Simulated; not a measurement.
Problem. Bulk modulus by a P(V) fit from PBE minus that from PBEsol (% of the latter), each on its own relaxed cell (plane waves, PAW; no spin–orbit coupling, no Hubbard U), over 16 phases of the class «nitrides»: what sign and size do you expect?

Solution. Mean -7 %, median -8 %, mean absolute 7 %; eight in ten lie between -12 and -4 %, and 0 % are above zero.

Some cases that may be named, with their rank among the 16 from the lowest: Mn3GeN, anti-perovskite -14 % (rank 1); Mn3SiN, anti-perovskite -13 % (rank 2); BeSnN2, R-3m (Sn on 3b, Be on 3a, N on 6c) -8 % (rank 8); HfN, rock salt -7 % (rank 9); AlBN2, chalcopyrite -4 % (rank 15); Si3N4, P6_3/m (Si on 6h, N on 2d, N on 6h) -4 % (rank 16).

The phases are those computed here (of each formula those with measured values and the lowest at some level), not a balanced benchmark, and neither functional is the truth. Pairs that end in unlike spin orders or unlike minima (c/a over 6 % apart, 30 % for weakly bound crystals), magnets with 4f shells, solids of gases and phases set aside for tests are left out.

2 of the phases carry moments, in the orders computed and without U.

Spin orders computed, not proven ground states: Mn3GeN, anti-perovskite with PBE ferromagnetic; Mn3GeN, anti-perovskite with PBEsol ferromagnetic; Mn3SiN, anti-perovskite with PBE ferromagnetic; Mn3SiN, anti-perovskite with PBEsol ferromagnetic. Typed or built starts, not in the databases checked: Mn3GeN, anti-perovskite; Mn3SiN, anti-perovskite; BeSnN2, R-3m (Sn on 3b, Be on 3a, N on 6c); AlBN2, chalcopyrite. All cells were relaxed under the symmetry of their starts (and spin orders); stability against distortions was not tested throughout. Named crystals with no word on spin ran without spin polarisation. Scalar-relativistic: spin–orbit coupling is off unless named, which matters more the heavier the elements.

Potentials: the earlier of the program's two PAW sets. The files were generated under PBE; for other functionals the program regenerates the frozen cores, and for LDA and PBEsol the local potential too.

The program is a plane-wave DFT code.
